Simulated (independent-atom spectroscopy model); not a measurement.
X-ray fluorescence of Y₂C₃

Material: Y₂C₃, density 5.077 g/cm³ (from a DFT-relaxed cell). Calculated with the Sherman equation for a thick sample under monochromatic light: primary fluorescence only, ideal detector. Only a fixed set of main lines is modelled (Kα, Kβ; from Sc Lℓ, Lη, Lα, Lβ1-4,6,15, Lγ1-3; from Gd Mα and Mβ, which are rough), and Siegbahn partners within 80 eV are merged at their weighted mean. Lines under 1 keV or 0.3 % are left out.

Conditions: 12 keV photons, incidence 45°, take-off 45° from the surface.

```tsv
energy (keV)	assignment	relative intensity	depth (μm)
1.686	Y Lℓ	2.9	1.3
1.762	Y Lη	1.3	1.5
1.922	Y Lα1,2	100.0	1.8
1.996	Y Lβ1	52.1	2.0
2.035	Y Lβ6	0.70	2.1
2.068	Y Lβ3,4	17.4	2.1
2.078	Y Lβ2,15	0.61	2.2
2.347	Y Lγ2,3	0.68	0.61
```

The depth is the 1/e sampling depth of each line in this geometry.

No peak is listed for C: its lines are not excited, lie outside the range or fall under the cut.
